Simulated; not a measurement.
## NaAc

Method: PBEsol, scalar-relativistic; no spin polarisation; PAW, 600 eV, Γ-centred 10×10×6 mesh, 0.05 eV Gaussian smearing. The datasets are the program's generated set soft_2.

```
Ac Na
1.0
     3.77993    0.00000    0.00000
    -1.88997    3.27352    0.00000
     0.00000    0.00000    6.51461
Ac Na
1 1
Direct
  0.33333 0.66667 0.50000
  0.00000 0.00000 0.00000
```

The chain of runs began from a structure of the Materials Project database, expanded in volume; all values here are this work's own. Such entries can be computed or ordered models and not known phases.

Which orbitals carry the states at the Fermi level, and how many states are there?

Within 0.1 eV of it: Ac 6d 80 % (shares among the projected shells; no valence p shell of Ac is among them). The density of states at the Fermi level is about 1.5 states/eV per cell, averaged over 0.3 eV.

Density of states (tetrahedra, averaged over 0.4 eV; states/eV per cell of 2 atoms; energy in eV from the Fermi level; projections on Löwdin-orthogonalised atomic orbitals, summed over sites):

| E | total | Ac 6d | Ac 7s | Na 3s | Ac 5f | Ac 6p |
| --- | --- | --- | --- | --- | --- | --- |
| -3.65 | 0.07 | 0.00 | 0.05 | 0.02 | 0.00 | 0.00 |
| -3.25 | 0.24 | 0.01 | 0.15 | 0.06 | 0.00 | 0.00 |
| -2.85 | 0.32 | 0.02 | 0.20 | 0.08 | 0.00 | 0.01 |
| -2.45 | 0.39 | 0.04 | 0.22 | 0.11 | 0.00 | 0.01 |
| -2.05 | 0.51 | 0.10 | 0.24 | 0.14 | 0.01 | 0.01 |
| -1.65 | 1.41 | 0.68 | 0.33 | 0.33 | 0.02 | 0.03 |
| -1.25 | 1.78 | 1.03 | 0.24 | 0.39 | 0.04 | 0.04 |
| -0.85 | 2.35 | 1.72 | 0.19 | 0.29 | 0.08 | 0.04 |
| -0.45 | 2.00 | 1.59 | 0.14 | 0.12 | 0.10 | 0.03 |
| -0.05 | 1.51 | 1.19 | 0.09 | 0.07 | 0.10 | 0.02 |
| 0.35 | 2.87 | 2.06 | 0.29 | 0.10 | 0.25 | 0.05 |
| 0.75 | 2.40 | 1.60 | 0.17 | 0.09 | 0.32 | 0.04 |
| 1.15 | 2.09 | 1.37 | 0.10 | 0.11 | 0.35 | 0.04 |
| 1.55 | 2.22 | 1.23 | 0.13 | 0.20 | 0.38 | 0.05 |
| 1.95 | 2.06 | 1.16 | 0.07 | 0.15 | 0.41 | 0.03 |

No spin–orbit coupling, a notable omission for heavy elements.

The PBEsol single point behind this (2 atoms in its input) took 27 s of wall time on 4 threads (processor not recorded). The program was a development build.
